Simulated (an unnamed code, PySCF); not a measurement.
Question: Find candidates with highest occupied level -9 to -6 eV (PBE0/def2-TZVPD, PySCF); atomisation energy 550 to 830 kcal/mol (CCSD(T)/CBS(cc-pV(T+d)Z,cc-pV(Q+d)Z) + [CCSDT(Q) - CCSD(T)]/cc-pV(D+d)Z + core + X2C, the unnamed code).

Answer: Several could match; the one computed here: 

```
substance               highest occupied level  atomisation energy                                                                                            conditions
----------------------  ----------------------  ------------------  ----------------------------------------------------------------------------------------------------
H4BO2P (SMILES OB(O)P)                -7.25 eV      714.6 kcal/mol  gas phase, geometry B3LYP-D3(BJ)/def2-SVP; electronic, to ground-state atoms. No spin-orbit coupling
```

Stability and synthesis are not judged here.
